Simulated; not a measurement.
According to HSE06 (plane waves, PAW), LaOF in the tetragonal phase (P4/nmm; La on 2c, O on 2b, F on 2a) relaxes to a = 4.071 Å, c = 5.827 Å. O has 4 nearest neighbours from 2.39 Å (tetrahedral); F has 4 nearest neighbours from 2.63 Å (tetrahedral).

The Kohn–Sham gap is 6.41 eV (indirect). The valence maximum lies on the A–Z line, 45 % of the way from A and the conduction minimum at M. Gap from HSE06 with spin–orbit coupling: 6.41 eV (at the special points and the edges found without it).

The bulk modulus is 112 GPa. Bader charges are La +2.25, O -1.39, F -0.86 e.

The workflow started from a Materials Project entry (that database holds measured and hypothetical structures alike); the Crystallography Open Database copy checked does not list it. COD files the formula under space group No. 166, so this cell is another polymorph or a model. Whether it is the stable phase at ambient conditions was not checked. Symmetry was held in the HSE06 relaxation; whether a distortion lowers the energy is not shown. The hybrid was solved on a coarse mesh, the path and, where they were found, the r²SCAN edge points; its band edges are the extreme levels among these. Scalar-relativistic: spin–orbit coupling is off unless named, which matters more the heavier the elements.

Potentials: the later of the program's two PAW sets.
